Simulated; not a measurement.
One crystal and one scan (scan of one atom of the cell) at two levels, PBE (plane waves to 420 eV, PAW, scalar-relativistic) and PBEsol (plane waves to 420 eV, PAW, scalar-relativistic), each from its own relaxed cell and on its own mesh.

The crystal is CrCuO2 (delafossite type, space group R-3m); one Cu atom of a 4-atom cell moves by s along Cartesian z, with its periodic images.

E stands for the smeared free energy. CrCuO2 is run spin-polarised and with no Hubbard U. CrCuO2 was relaxed with its symmetry unable to fall. Relaxed CrCuO2 ends ferromagnetic. The magnetic order is the one the run started from; other orders were not tried. (PBE) Left out: 4 of 11 points, with atoms too close for the PAW data. (PBE) Relaxed CrCuO2 ends ferromagnetic. (PBEsol) Left out: 4 of 11 points, with atoms too close for the PAW data. (PBEsol) Relaxed CrCuO2 ends ferromagnetic.

```csv
quantity,run 1,run 2
Lattice constant a (Å),2.964,3.013
Lattice constant c (Å),16.92,17.11
Relaxed volume (Å³/atom),10.73,11.21
"Band gap of the relaxed cell, no spin-orbit coupling (eV)",0.92,1.08
Force constant k = d²E/ds² at s = 0 (finite differences) (eV/Å²),26.37,23.68
```

Problem. Which run is which level?

Solution. Run 2 is PBE, run 1 is PBEsol. PBE gives the higher value for: lattice constant a; lattice constant c; relaxed volume; band gap of the relaxed cell, no spin-orbit coupling. PBE gives the lower value for: force constant k = d²E/ds² at s = 0. Both give the same shape of the curve: a single well with its minimum at or next to zero displacement.

(For displaced atoms, the force is minus the slope of the energy, and its curvature is a force constant, which sets phonon frequencies.)
